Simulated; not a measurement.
SiO₂ in space group Fd-3m (No. 227; Si on 8a, O on 16c), PBEsol (plane waves, PAW). The conduction-band minimum lies at Γ, with 1 equivalent valley. Second derivatives d²E/dk² of the lowest band at one valley (eV·Å²), along Cartesian directions:

```
direction  d²E/dk²
---------  -------
[100]        12.96
[010]        12.96
[001]        12.96
[110]        12.96
[101]        12.96
[011]        12.96
```

Q: Find the principal effective masses, the density-of-states mass and the conductivity mass.

A: Off-diagonal terms follow from H_xy = H[110] − (H_xx + H_yy)/2, and m*/mₑ = 7.620 eV·Å² over each eigenvalue: 0.59, 0.59, 0.59. One valley's DOS mass (m₁m₂m₃)^(1/3) = 0.59, conductivity mass 3/(Σ 1/mᵢ) = 0.59 mₑ.

Q: What effective density of states Nc follows at 300 K for parabolic valleys?

A: Nc = 2.509e19 × 1 × (0.59)^(3/2) ≈ 1.1e19 cm⁻³.

This is a known high-temperature phase of the composition, computed here at zero pressure and temperature. Symmetry was held in the PBEsol relaxation. At this level the phase is dynamically unstable (imaginary phonons).

Potentials: the later of the program's two PAW sets.

Edges and masses are those of Kohn–Sham bands, whose gap is no quasiparticle gap.
